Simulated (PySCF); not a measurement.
A molecule has these computed properties:

| Quantity | Result |
|---|---|
| dipole moment (B3LYP/def2-TZVP, PySCF; gas phase, geometry PBE0-D3(BJ)/def2-SVP) | 0.93 D |
| highest occupied level (B3LYP/def2-TZVP, PySCF; gas phase, geometry PBE0-D3(BJ)/def2-SVP) | -7.34 eV |
| mean static polarisability (PBE/def2-TZVP, PySCF; gas phase, geometry PBE0-D3(BJ)/def2-SVP) | 87.9 bohr³ |
| orbital gap (B3LYP/def2-TZVP, PySCF; gas phase, geometry PBE0-D3(BJ)/def2-SVP) | 6.39 eV |
| mean static polarisability (B3LYP/def2-TZVP, PySCF; gas phase, geometry PBE0-D3(BJ)/def2-SVP) | 84.7 bohr³ |
| dipole moment (PBE/def2-TZVP, PySCF; gas phase, geometry PBE0-D3(BJ)/def2-SVP) | 0.99 D |
| highest occupied level (PBE/def2-TZVP, PySCF; gas phase, geometry PBE0-D3(BJ)/def2-SVP) | -6.25 eV |
| orbital gap (PBE/def2-TZVP, PySCF; gas phase, geometry PBE0-D3(BJ)/def2-SVP) | 4.59 eV |

To which candidate do these values belong?
A) HfI3+ (SMILES [I][Hf+]([I])[I])
B) C2H4BF3O (SMILES COBC(F)(F)F)
C) C3H10Hf (SMILES [CH3][HfH]([CH3])[CH3])
D) H3Cl3HfOSi (SMILES [SiH3][O][Hf]([Cl])([Cl])[Cl])

C, C3H10Hf (SMILES [CH3][HfH]([CH3])[CH3]). The others differ: HfI3+ (SMILES [I][Hf+]([I])[I]) has orbital gap 2.17 eV (PBE/def2-TZVP, PySCF; gas phase, geometry B3LYP-D3(BJ)/def2-SVP) and highest occupied level -10.99 eV (PBE/def2-TZVP, PySCF; gas phase, geometry B3LYP-D3(BJ)/def2-SVP); H3Cl3HfOSi (SMILES [SiH3][O][Hf]([Cl])([Cl])[Cl]) has highest occupied level -7.97 eV (PBE/def2-TZVP, PySCF; gas phase, geometry B3LYP-D3(BJ)/def2-SVP) and orbital gap 5.50 eV (PBE/def2-TZVP, PySCF; gas phase, geometry B3LYP-D3(BJ)/def2-SVP); C2H4BF3O (SMILES COBC(F)(F)F) has highest occupied level -7.36 eV (PBE/def2-TZVP, PySCF) and orbital gap 5.23 eV (PBE/def2-TZVP, PySCF).
